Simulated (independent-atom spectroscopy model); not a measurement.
## NaAsF₆: photoelectron survey

Material: NaAsF₆, density 3.323 g/cm³ (from a DFT-relaxed cell). Simulated survey. Each area is atoms × Dirac-Hartree-Slater cross section × dipole angular factor (unpolarised light) × TPP-2M mean free path, with flat transmission and tabulated elemental binding energies, so there are no chemical shifts. The TPP-2M gap parameter is set to 0, which shortens the paths if the solid is an insulator. At this photon energy non-dipole terms are ignored and TPP-2M is extrapolated. Listed are full shells bound by more than 14 eV, with kinetic energy above 150 eV and area above 1 % of the strongest (a doublet is listed only if both partners pass the cuts on binding and kinetic energy, and then whole if its stronger partner passes 1 %); Auger lines and the 2s levels of N, O and F are left out, and shallow levels are bands in real solids.

Input settings:

```yaml
task: "xps"
elements: ["Na", "As", "F"]
counts: [1, 1, 6]
density: 3.323   # g/cm^3
photon_energy: 9251.7   # eV
source_analyser_angle: 54.7   # deg
valence_electrons: 48
tpp_gap_parameter: 0.0   # eV
```

Conditions: photon energy 9251.7 eV, 54.7° between source and analyser.

```
binding energy (eV)  assignment  relative intensity
               41.7       As 3d                 1.0
               63.5       Na 2s                 1.7
              141.2    As 3p3/2                10.2
              146.2    As 3p1/2                 5.7
              204.7       As 3s                17.6
              685.4        F 1s                73.8
             1070.8       Na 1s                27.4
             1323.6    As 2p3/2                65.9
             1359.1    As 2p1/2                36.4
             1527.0       As 2s               100.0
```

Question: How do the shares of the listed intensity compare with the atomic fractions?

Answer: As: 69.7 % of the intensity, 12.5 % of the atoms; F: 21.7 % of the intensity, 75.0 % of the atoms; Na: 8.6 % of the intensity, 12.5 % of the atoms. Subshell cross sections and mean free paths differ from peak to peak.
